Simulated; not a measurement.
SnSe:
```cif
data_Se2Sn2
_chemical_formula_sum 'Sn2 Se2'
_space_group_name_H-M_alt 'P 1'
_space_group_IT_number 1
_cell_length_a 5.90242
_cell_length_b 5.90242
_cell_length_c 6.21694
_cell_angle_alpha 90.000
_cell_angle_beta 90.000
_cell_angle_gamma 140.702
loop_
_space_group_symop_operation_xyz
  'x, y, z'
loop_
_atom_site_label
_atom_site_type_symbol
_atom_site_fract_x
_atom_site_fract_y
_atom_site_fract_z
_atom_site_occupancy
Sn1 Sn 0.15832 0.84168 0.25000 1
Sn2 Sn 0.84168 0.15832 0.75000 1
Se1 Se 0.83017 0.16983 0.25000 1
Se2 Se 0.16983 0.83017 0.75000 1
```

This is the PBE+D3(BJ)-relaxed structure.

**Question.** All from plane-wave PAW PBE+D3(BJ), unless another level is named. Give the hole effective mass with spin–orbit coupling.

**Answer.** 0.31, 0.48, 2.1 mₑ (principal values).

**Question.** And the electron effective mass with spin–orbit coupling?

**Answer.** 0.29, 0.35, 1.4 mₑ (principal values).

**Question.** Give the smallest direct gap on the standard path.

**Answer.** 0.71 eV.

**Question.** And the weight of the valence-edge state by species (Voronoi cells)?

**Answer.** Se 76 %, Sn 24 %.

**Question.** What about the weight of the conduction-edge state by species (Voronoi cells)?

**Answer.** Sn 67 %, Se 33 %.

Space group Cmcm. This is a known high-temperature phase of the composition, computed here at zero pressure and temperature. Symmetry was held in the PBE+D3(BJ) relaxation. At this level the phase is dynamically unstable (imaginary phonons). Spin–orbit coupling is left out wherever it is not named.

Potentials: the later of the program's two PAW sets.
